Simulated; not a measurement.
**Property card for O**

O:
```
CELL_PARAMETERS angstrom
      2.73338     1.60357     0.00000
     -2.73338     1.60357     0.00000
     -1.42586     0.00000     3.35270
ATOMIC_POSITIONS crystal
  O  0.90785 0.09215 0.84118
  O  0.09215 0.90785 0.15882
```
Starting moments (μB, in the order of the atoms O O): 1.0 1.0.

Space group C2/m (No. 12), α-O2; conventional cell a = 5.467 Å, b = 3.207 Å, c = 3.643 Å, α = γ = 90.00°, β = 113.04°.

Method: DFT-LDA with PAW potentials. The cell and atoms are relaxed at this level. Other levels are named where they apply.

**Cell and energy**

```
Property             Result
---------------  ----------
Volume per atom    14.70 Å³
Density          1.81 g/cm³
```

**Electronic structure**

```
Property                                           Value
-----------------------  -------------------------------
Band gap                                0.74 eV (direct)
Valence-band maximum     at Y2 (k = 0.500, 0.500, 0.000)
Conduction-band minimum  at Y2 (k = 0.500, 0.500, 0.000)
```

**Magnetism**

```
Quantity                                            Result
----------------------------------------  ----------------
Magnetic order                               ferromagnetic
Net moment                                1.00 μB per atom
```

The cell was relaxed with LDA under the symmetry of its start. Spin order of the final state: ferromagnetic, chosen from 5 collinear starts compared on coarse meshes (ties went to the first, and starts can fall back to one state), not a proven ground state. Textbook magnetic order: antiferromagnetic. The substance is a gas or liquid at ambient conditions; this is its low-temperature solid. The volume moved by -16 % from the start of the relaxation. No Hubbard U is applied. A crystal of weakly bound units computed without a dispersion correction: the cell and the soft elastic constants depend strongly on that.

Potentials: the later of the program's two PAW sets.
